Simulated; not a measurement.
CrO2:
```xyz
6
Lattice="4.4444 0.0000 0.0000 0.0000 4.4444 0.0000 0.0000 0.0000 2.9214" Properties=species:S:1:pos:R:3 pbc="T T T"
Cr     2.2222     2.2222     1.4607
Cr     0.0000     0.0000     0.0000
O      3.5718     0.8726     1.4607
O      0.8726     3.5718     1.4607
O      1.3496     1.3496     0.0000
O      3.0949     3.0949     0.0000
```
The run started spin-polarised and ended ferromagnetic.

Relaxed with PBE.

**Question.** Map the spin density (μB/Å³) on the plane through (0.500, 0.500, 0.500) spanned by u = [0, 0, 1] and v = [1, 1, 0] in lattice vectors, from plane-wave PAW PBE.

**Answer.** x is the fraction of u, y of v (the angle between them is 90°; rows are the nearest grid lines); atoms in the plane: Cr at (0.00, 0.00), Cr at (0.50, 0.50), O at (0.50, 0.80), O at (0.50, 0.20).
```
y \ x   0.000  0.0625   0.188   0.250   0.375   0.438   0.562   0.625   0.750   0.812  0.938   1.00
------  -----  ------  ------  ------  ------  ------  ------  ------  ------  ------  -----  -----
1.00     3.54    2.95    1.11   0.530   0.064   0.017   0.017   0.064   0.530    1.11   2.95   3.54
0.935    1.68    1.23   0.124   0.081   0.022  -0.003  -0.003   0.022   0.081   0.124   1.23   1.68
0.839   0.126   0.105   0.029   0.014  -0.008  -0.053  -0.053  -0.008   0.014   0.029  0.105  0.126
0.774   0.016   0.013  -0.001  -0.009  -0.044  -0.073  -0.073  -0.044  -0.009  -0.001  0.013  0.016
0.677   0.001   0.002   0.008   0.013   0.018   0.016   0.016   0.018   0.013   0.008  0.002  0.001
0.613   0.004   0.010   0.058   0.107   0.202   0.123   0.123   0.202   0.107   0.058  0.010  0.004
0.548   0.006   0.017   0.143   0.412    1.35    1.75    1.75    1.35   0.412   0.143  0.017  0.006
0.452   0.006   0.017   0.143   0.412    1.35    1.75    1.75    1.35   0.412   0.143  0.017  0.006
0.387   0.004   0.010   0.058   0.107   0.202   0.123   0.123   0.202   0.107   0.058  0.010  0.004
0.323   0.001   0.002   0.008   0.013   0.018   0.016   0.016   0.018   0.013   0.008  0.002  0.001
0.226   0.016   0.013  -0.001  -0.009  -0.044  -0.073  -0.073  -0.044  -0.009  -0.001  0.013  0.016
0.161   0.126   0.105   0.029   0.014  -0.008  -0.053  -0.053  -0.008   0.014   0.029  0.105  0.126
0.0645   1.68    1.23   0.124   0.081   0.022  -0.003  -0.003   0.022   0.081   0.124   1.23   1.68
0.000    3.54    2.95    1.11   0.530   0.064   0.017   0.017   0.064   0.530    1.11   2.95   3.54
```

The density is the valence pseudo-density with augmentation charge, so density and ELF within about 1 Å of a nucleus are not all-electron values.

Space group P4_2/mnm (rutile). The cell was relaxed with PBE under the symmetry of its start. Spin order of the final state: ferromagnetic, chosen from 5 collinear starts compared on coarse meshes (ties went to the first, and starts can fall back to one state), not a proven ground state. Textbook magnetic order: ferromagnetic. No Hubbard U is applied.

Potentials: the later of the program's two PAW sets.
